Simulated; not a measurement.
BN:
```
CELL_PARAMETERS angstrom
      0.00000     1.79812     1.79812
      1.79812     0.00000     1.79812
      1.79812     1.79812     0.00000
ATOMIC_POSITIONS crystal
  N  0.75000 0.75000 0.75000
  B  0.00000 0.00000 0.00000
```

Relaxed with HSE06. Special points in fractions of this cell's reciprocal vectors: Γ (0.000, 0.000, 0.000); X (0.500, 0.000, 0.500); U (0.625, 0.250, 0.625); K (0.375, 0.375, 0.750); L (0.500, 0.500, 0.500); W (0.500, 0.250, 0.750).

Problem. List the band energies nearest the valence-band maximum at these points for the unnamed program at the HSE06 level (PAW).

Solution. In eV from the valence-band maximum; about four levels below and three above (degenerate sets whole), none deeper than 8.9 eV; … stands for higher levels left out; points with the same levels are listed once.

```tsv
k	below	above
Γ	0.00 0.00 0.00	10.65 10.65 10.65 …
X	-5.39 -5.39	5.81 10.84 …
U	-8.39 -4.48	8.42 14.86 …
L	-2.13 -2.13	12.06 …
W	-8.41 -7.66 -7.09	11.31 15.56 …
```

Space group F-43m (zinc blende). The HSE06 relaxation kept the symmetry of its start. The hybrid was solved on a 10×10×10 mesh and along the path; its band edges are the extreme levels among these.

Potentials: the later of the program's two PAW sets.
